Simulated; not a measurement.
CeO$_{2}$:
```xyz
6
Lattice="5.0255 0.0000 0.0000 0.0000 5.0255 0.0000 0.0000 0.0000 3.5917" Properties=species:S:1:pos:R:3 pbc="T T T"
Ce     2.5127     2.5127     1.7959
Ce     0.0000     0.0000     0.0000
O      4.0854     0.9401     1.7959
O      0.9401     4.0854     1.7959
O      1.5727     1.5727     0.0000
O      3.4528     3.4528     0.0000
```

Cartesian axes are those of the cell as given.

Task: Give the high-frequency dielectric tensor and the Born effective charge tensors of the independent atoms from DFPT, DFT-LDA with PAW potentials.

Result: 
ε∞:
```
5.97  0.00  0.00
0.00  5.97  0.00
0.00  0.00  6.97
```
Z* of atom 1 (Ce), rows: field, columns: displacement, in e:
```
 5.25  -0.79   0.00
-0.79   5.25   0.00
 0.00   0.00   6.47
```
Z* of atom 3 (O), rows: field, columns: displacement, in e:
```
-2.63   1.56   0.00
 1.56  -2.63   0.00
 0.00   0.00  -3.24
```

Space group P4_2/mnm (rutile). The first step of the workflow began from a Materials Project structure, measured or hypothetical; the Crystallography Open Database copy checked does not list it. It is not the phase usual at ambient conditions (space group No. 225). Symmetry was held in the LDA relaxation; phonons on a q-mesh show weakly imaginary modes. The run is not spin-polarised. The 4f shell is in the valence. No Hubbard U is applied. Spin–orbit coupling is left out wherever it is not named.

Potentials: the later of the program's two PAW sets.
